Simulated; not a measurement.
# Trial structures of CsLiBr₂

CsLiBr₂ was placed in 7 structures, taken from a database of computed structures, borrowed from other compounds or built from prototypes, and relaxed with PBEsol and then r2SCAN+rVV10, symmetry kept. Energies are static, from a final single point; gaps are the least over its mesh and special points. Computed values for non-magnetic cells; some structures come from databases, others from prototypes and may be hypothetical.

```tsv
start	ends in	volume (Å³/atom)	energy, r2SCAN+rVV10 (meV/atom)	gap, r2SCAN+rVV10 (eV)	shaken (PBEsol)
GaCuS2 type (No. 122)	I-42d	32.93	31	4.85	returns (8 atoms)
LiScO2 type (No. 141)	I4_1/amd	35.81	133	4.66	falls 72 meV
LiGaO2 type (No. 166)	R-3m	31.30	111	4.45	returns (8 atoms)
AlCuO2 type (No. 166)	R-3m	51.42	216	4.64	returns (8 atoms)
database cell P4/nmm (8 atoms)	P4/nmm	32.30	0	4.98	returns (8 atoms)
MgZrN2 type (No. 141)	I4_1/amd	35.81	133	4.66	falls 83 meV
KCrO2 type (No. 194)	P6_3/mmc	31.16	108	4.40	returns (8 atoms)
```
Energies count from the lowest cell; the last column tells what a randomly displaced small cell does when relaxed without symmetry, which tests only the distortions that fit it.

Of the symmetric cells the lowest is the one started from database cell P4/nmm (8 atoms), which ends in P4/nmm (No. 129), 31 meV an atom below the next (GaCuS2 type (No. 122)). Other structures, not tried here, could lie lower.

The start from MgZrN2 type (No. 141) relaxes into the same structure as LiScO2 type (No. 141). The falls are PBEsol's, in meV an atom on the shaken cell's own mesh; a cell that falls isn't a minimum, and its place in the table may change once it distorts.

The cells in order of energy (the first three):
- database cell P4/nmm (8 atoms): P4/nmm, 32.30 Å³ an atom. Cs is surrounded by 9 Br at 3.57–3.89 Å and 1 Li at 3.75 Å; Li is surrounded by 5 Br at 2.48–2.70 Å and 1 Cs at 3.75 Å; Br is surrounded by 1 Li at 2.48 Å and 5 Cs at 3.57–3.65 Å; Br is surrounded by 4 Li at 2.70 Å and 4 Cs at 3.89 Å.
- GaCuS2 type (No. 122): I-42d, 32.93 Å³ an atom. Cs is surrounded by 8 Br at 3.59–3.90 Å; Li is surrounded by 4 Br at 2.52 Å; Br is surrounded by 2 Li at 2.52 Å and 4 Cs at 3.59–3.90 Å.
- KCrO2 type (No. 194): P6_3/mmc, 31.16 Å³ an atom. Around Cs lie 6 Br at 3.50 Å; around Li lie 6 Br at 2.87 Å; around Br lie 3 Li at 2.87 Å and 3 Cs at 3.50 Å.

The lowest symmetric cell:
```
Cs Li Br
1.0
     5.13370    0.00000    0.00000
     0.00000    5.13370    0.00000
     0.00000    0.00000    9.80578
Cs Li Br
2 2 4
Direct
  0.00000 0.50000 0.29836
  0.50000 0.00000 0.70164
  0.50000 0.00000 0.08420
  0.00000 0.50000 0.91580
  0.00000 0.50000 0.66281
  0.50000 0.00000 0.33719
  0.00000 0.00000 0.00000
  0.50000 0.50000 0.00000
```

The runs are scalar-relativistic, without spin-orbit coupling.

Wall-clock times with 4 to 8 atoms in the input: r2SCAN+rVV10 single point (7 runs), 16 to 58 s each; PBEsol relaxation (14 runs), 10 s to 2.3 min each; r2SCAN+rVV10 relaxation (7 runs), 33 s to 4.5 min each. They ran on 2 to 4 threads of various Arm Neoverse and Intel Xeon processors. Launch command of the longest: `dft run input.yaml --threads 2 --pin off --max-ram 2211MiB --backend cpu --events-out ev --progress --plain --runs-dir out`. This isn't a like-for-like benchmark. The hosts were shared, so the times are rough. The program was a development build.
